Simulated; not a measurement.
Input:

Input:
```yaml
crystal:
  lattice:
    - [0.0, 3.292808, 3.292808]
    - [3.292808, 0.0, 3.292808]
    - [3.292808, 3.292808, 0.0]
  atoms:
    - { symbol: Sb, position: [0.75, 0.75, 0.75] }
    - { symbol: In, position: [0.0, 0.0, 0.0] }
kpoints:
  mp_grid: { grid: [6, 6, 6] }
basis: { xc_grid: 2 }
hamiltonian:
  xc: pbe
  pseudopotentials: { kind: paw }
scf:
  occupations: { method: gaussian, width: 0.05 }
relax:
  f_tol: 0.02
  max_steps: 150
  cell: {}
output: { eigenvalues: true }
```

Output (shortened):

```
Pseudopotential: Sb, paw, valence charge 15
Pseudopotential: In, paw, valence charge 13
Functional definition: PBE
Crystal: 2 atoms, lattice volume = 71.405 Å³
Basis set: ecut = 420 eV, 1411 PW (Γ), exchange–correlation on 64×64×64 points (8 copies of the dense FFT grid, shifted against one another)
Bands: 18, of which v1, the nominal top of the filled ones, is band 14 counted from 1 (13 counted from 0)
Symmetry: 24 space group operations
Space group: F-43m (ITA 216), of the structure as read, at distance tolerance 4.1e-5 Å
k-points: 16 of 216 (time reversal used)
SCF iter   1: F=—  HF=-12082.564760 eV  |F-HF|=—  |Δ(HF+E_count)|=         —  Δρ=1.53e-3  dr2=3.96e-3  ethr=1.77e-3  ⟨swp⟩=6.1  Hψ=1501  notcnv=0
preconditioner: auto → none
SCF iter   2: F=—  HF=-12082.562368 eV  |F-HF|=—  |Δ(HF+E_count)|=   2.39e-3  Δρ=7.48e-4  dr2=4.58e-4  ethr=1.42e-5  ⟨swp⟩=2.0  Hψ=619  notcnv=0
SCF iter   3: F=—  HF=-12082.562415 eV  |F-HF|=—  |Δ(HF+E_count)|=   4.66e-5  Δρ=2.12e-4  dr2=4.66e-5  ethr=1.64e-6  ⟨swp⟩=2.0  Hψ=430  notcnv=0
SCF iter   4: F=—  HF=-12082.562496 eV  |F-HF|=—  |Δ(HF+E_count)|=   8.11e-5  Δρ=1.03e-4  dr2=1.28e-5  ethr=1.66e-7  ⟨swp⟩=2.0  Hψ=345  notcnv=0
SCF iter   5: F=—  HF=-12082.562519 eV  |F-HF|=—  |Δ(HF+E_count)|=   2.33e-5  Δρ=2.28e-5  dr2=5.61e-7  ethr=4.59e-8  ⟨swp⟩=2.0  Hψ=353  notcnv=0
SCF iter   6: F=-12082.562521 eV  HF=-12082.562520 eV  |F-HF|=1.84e-8  |Δ(HF+E_count)|=   1.24e-6  Δρ=2.78e-6  dr2=9.04e-9  ethr=3.57e-10  ⟨swp⟩=7.4  Hψ=1372  notcnv=0
SCF 1 converged in 6 iterations: F = -12082.562521 eV  dr2 = 9.04e-9
relax step   1: F+E_penalty+E_count = -12082.56252051 eV  Δ(F+E_penalty+E_count) = +0.000e0 eV  max|allowed force component| = 1.758e-16 eV/Å  Δτ_max = 0.0000 Å  P = +0.934 GPa  Ω = 71.405 Å³  (6 SCF iters, dr2 threshold 1.00e-7 eV, accepted)
Crystal: 2 atoms, lattice volume = 73.838 Å³
Basis set: ecut = 420 eV, 1459 PW (Γ), exchange–correlation on 64×64×64 points (8 copies of the dense FFT grid, shifted against one another)
iter 1 solved again at ethr=2.05e-6 eV; its pass at ethr=3.10e-3 eV (dr2=5.74e-4 eV) is discarded
SCF iter   1: F=—  HF=-12082.566121 eV  |F-HF|=—  |Δ(HF+E_count)|=         —  Δρ=7.81e-4  dr2=5.30e-4  ethr=2.05e-6  ⟨swp⟩=2.0  Hψ=1941  notcnv=0
preconditioner: auto → none
SCF iter   2: F=—  HF=-12082.566201 eV  |F-HF|=—  |Δ(HF+E_count)|=   7.99e-5  Δρ=3.87e-4  dr2=1.13e-4  ethr=1.89e-6  ⟨swp⟩=1.6  Hψ=299  notcnv=0
SCF iter   3: F=—  HF=-12082.566261 eV  |F-HF|=—  |Δ(HF+E_count)|=   6.03e-5  Δρ=8.92e-5  dr2=1.05e-5  ethr=4.04e-7  ⟨swp⟩=2.0  Hψ=353  notcnv=0
SCF iter   4: F=—  HF=-12082.566259 eV  |F-HF|=—  |Δ(HF+E_count)|=   1.76e-6  Δρ=3.24e-5  dr2=4.84e-7  ethr=3.74e-8  ⟨swp⟩=2.4  Hψ=429  notcnv=0
SCF iter   5: F=-12082.566260 eV  HF=-12082.566260 eV  |F-HF|=2.89e-8  |Δ(HF+E_count)|=   4.87e-7  Δρ=8.27e-6  dr2=4.46e-8  ethr=7.14e-10  ⟨swp⟩=6.7  Hψ=1316  notcnv=0
SCF 2 converged in 5 iterations: F = -12082.566260 eV  dr2 = 4.46e-8
relax step   2: F+E_penalty+E_count = -12082.56625984 eV  Δ(F+E_penalty+E_count) = -3.739e-3 eV  max|allowed force component| = 4.163e-17 eV/Å  Δτ_max = 0.0000 Å  P = -0.339 GPa  Ω = 73.838 Å³  energy of the carried Pulay correction = -4.644e-4 eV  (5 SCF …
Crystal: 2 atoms, lattice volume = 73.175 Å³
iter 1 solved again at ethr=5.29e-7 eV; its pass at ethr=3.10e-3 eV (dr2=1.48e-4 eV) is discarded
SCF iter   1: F=—  HF=-12082.567118 eV  |F-HF|=—  |Δ(HF+E_count)|=         —  Δρ=2.10e-4  dr2=3.64e-5  ethr=5.29e-7  ⟨swp⟩=3.1  Hψ=1812  notcnv=0
preconditioner: auto → none
SCF iter   2: F=—  HF=-12082.567122 eV  |F-HF|=—  |Δ(HF+E_count)|=   3.93e-6  Δρ=1.02e-4  dr2=7.53e-6  ethr=1.30e-7  ⟨swp⟩=1.4  Hψ=312  notcnv=0
SCF iter   3: F=—  HF=-12082.567126 eV  |F-HF|=—  |Δ(HF+E_count)|=   3.36e-6  Δρ=2.07e-5  dr2=5.42e-7  ethr=2.69e-8  ⟨swp⟩=2.1  Hψ=371  notcnv=0
SCF iter   4: F=-12082.567125 eV  HF=-12082.567125 eV  |F-HF|=1.05e-8  |Δ(HF+E_count)|=   9.74e-8  Δρ=6.96e-6  dr2=2.69e-8  ethr=7.14e-10  ⟨swp⟩=6.4  Hψ=1314  notcnv=0
SCF 3 converged in 4 iterations: F = -12082.567125 eV  dr2 = 2.69e-8
relax step   3: F+E_penalty+E_count = -12082.56712547 eV  Δ(F+E_penalty+E_count) = -8.656e-4 eV  max|allowed force component| = 2.313e-17 eV/Å  Δτ_max = 0.0000 Å  P = -0.016 GPa  Ω = 73.175 Å³  energy of the carried Pulay correction = -3.393e-4 eV  (4 SCF …
Crystal: 2 atoms, lattice volume = 73.175 Å³
iter 1 solved again at ethr=6.10e-7 eV; its pass at ethr=3.10e-3 eV (dr2=1.71e-4 eV) is discarded
SCF iter   1: F=—  HF=-12082.567453 eV  |F-HF|=—  |Δ(HF+E_count)|=         —  Δρ=3.19e-5  dr2=1.26e-7  ethr=6.10e-7  ⟨swp⟩=3.0  Hψ=2247  notcnv=0
preconditioner: auto → none
SCF iter   2: F=—  HF=-12082.567452 eV  |F-HF|=—  |Δ(HF+E_count)|=   1.03e-6  Δρ=1.45e-5  dr2=3.13e-8  ethr=4.51e-10  ⟨swp⟩=2.5  Hψ=531  notcnv=0
SCF iter   3: F=—  HF=-12082.567452 eV  |F-HF|=—  |Δ(HF+E_count)|=   5.21e-7  Δρ=4.00e-6  dr2=6.40e-9  ethr=1.12e-10  ⟨swp⟩=2.0  Hψ=427  notcnv=0
SCF iter   4: F=—  HF=-12082.567453 eV  |F-HF|=—  |Δ(HF+E_count)|=   2.77e-8  Δρ=8.70e-7  dr2=2.05e-10  ethr=2.29e-11  ⟨swp⟩=2.0  Hψ=433  notcnv=0
SCF iter   5: F=-12082.567453 eV  HF=-12082.567453 eV  |F-HF|=2.36e-11  |Δ(HF+E_count)|=   1.41e-9  Δρ=2.06e-7  dr2=1.76e-11  ethr=1.00e-12  ⟨swp⟩=4.6  Hψ=1407  notcnv=0
SCF 4 converged in 5 iterations: F = -12082.567453 eV  dr2 = 1.76e-11
relax step   4: F+E_penalty+E_count = -12082.56745251 eV  Δ(F+E_penalty+E_count) = -3.270e-4 eV  max|allowed force component| = 3.469e-17 eV/Å  Δτ_max = 0.0000 Å  P = -0.019 GPa  Ω = 73.175 Å³  stress off target by 1.92e-2 GPa  SCF on the basis re-selected at …
basis re-selected at this cell: Δ(F+E_penalty+E_count) = -3.270e-4 eV, ΔP = -0.003 GPa vs the last step
the relaxation is at rest under the 24 symmetry operations that the run kept from its start: a minimum is not shown …
SCF converged after 5 iterations
Stability not checked: this state was not tested for a lower state beside it, because too few of the mixer's solves of this state at the end of the SCF gave a …
Free energy (F): -12082.567453 eV
Harris-Foulkes:  -12082.567453 eV  (|F-HF|=2.36e-11)
Internal energy: -12082.567095 eV  (E = F + TS)
E sigma→0 (E₀):  -12082.567274 eV
Entropy (-TS):   -0.000357 eV (-0.179 meV/atom)
Fermi energy:    6.504941 eV
--- Per-component energies (eV) ---
  E_band       = -281.532333
  E_kinetic    = 449.130326
  E_local      = -3292.246472  (includes V_loc(G=0)·N_el)
  E_nonlocal   = 729.715513
  E_hartree    = 1413.000270
  E_xc         = -352.996403
  E_vxc        = -194.550692  (∫ρ·V_xc dr)
  E_paw        = -8731.164970  (= ΣΔE_a)
  E_vpaw       = -799.581475  (= ΣTr[D̂ρ^β])
  E_aug_tail   = 0.000024  (compensation charges beyond the density's cutoff)
  E_ewald      = -2298.005384
  E_smearing   = -0.000357  (= −TS)
  E_closure    = 0.000000  (closes the sum)
  Σ components = -12082.567453   (vs F -12082.567453, Δ=0.00e0)
  [band-id]    e_kinetic+e_local+e_nonlocal+2·e_hartree+e_vxc+e_vpaw+e_augmentation_tail = -281.532236   (vs E_band -281.532333, Δ=9.74e-5)
--- Forces (eV/Å), atoms counted from 1 ---
  atom   1  Sb     0.00000000     0.00000000     0.00000000
  atom   2  In     0.00000000     0.00000000     0.00000000
  max |Σ_I F_I| component: 4.63e-17 eV/Å
--- Stress (GPa, compression-positive) ---
       -0.019186       0.000000       0.000000
        0.000000      -0.019186       0.000000
        0.000000       0.000000      -0.019186
  P = ⅓ Tr σ = -0.0192 GPa (-0.192 kbar)
--- Band table (eV; the first three rows and the last of 16) ---
  k-point 0: bands = ["-21.9708", "-21.9708", "-21.9708", "-21.9587", "-21.9587", "-7.9757", "-7.9757", "-7.9757", "-7.9100", "-7.9100", "-3.7867", "5.8844", "6.4897", "6.4897", "6.4897", "9.4599", "9.4599", "9.4599"]
  k-point 1: bands = ["-21.9707", "-21.9706", "-21.9706", "-21.9586", "-21.9586", "-7.9845", "-7.9715", "-7.9715", "-7.9103", "-7.9103", "-3.5645", "4.0187", "6.1955", "6.1955", "7.2786", "9.8737", "9.8737", "10.0770"]
  k-point 2: bands = ["-21.9707", "-21.9702", "-21.9702", "-21.9585", "-21.9585", "-8.0020", "-7.9640", "-7.9640", "-7.9098", "-7.9098", "-2.9988", "2.0843", "5.7639", "5.7639", "7.0570", "10.2761", "10.2761", "12.0431"]
  k-point 15: bands = ["-21.9711", "-21.9698", "-21.9692", "-21.9588", "-21.9578", "-8.0297", "-7.9494", "-7.9433", "-7.9191", "-7.9071", "-2.0584", "0.9504", "4.0445", "4.1459", "9.0663", "9.2457", "11.9902", "12.2565"]
--- Relaxed structure (3 steps of the walk, 3 accepted, 1 SCFs on fresh bases) ---
  F+E_penalty+E_count = -12082.56745251 eV   max|allowed force component| = 3.469e-17 eV/Å   (the final SCF, on the basis selected at the relaxed cell)
  cell:  # Å, volume = 73.1749 Å³
    - [0.0, 3.3197914579187096, 3.3197914579187096]
    - [3.3197914579187096, 0.0, 3.3197914579187096]
    - [3.3197914579187096, 3.3197914579187096, 0.0]
  atoms:
    - { symbol: Sb, position: [0.75, 0.75, 0.75] }
    - { symbol: In, position: [0.0, 0.0, 0.0] }
```

Cost: around 14 core-seconds (rough) on shared cores.

The cell was relaxed with PBE under the symmetry of its start. Spin–orbit coupling is left out wherever it is not named.

Potentials: the later of the program's two PAW sets.

The program is a plane-wave DFT code.
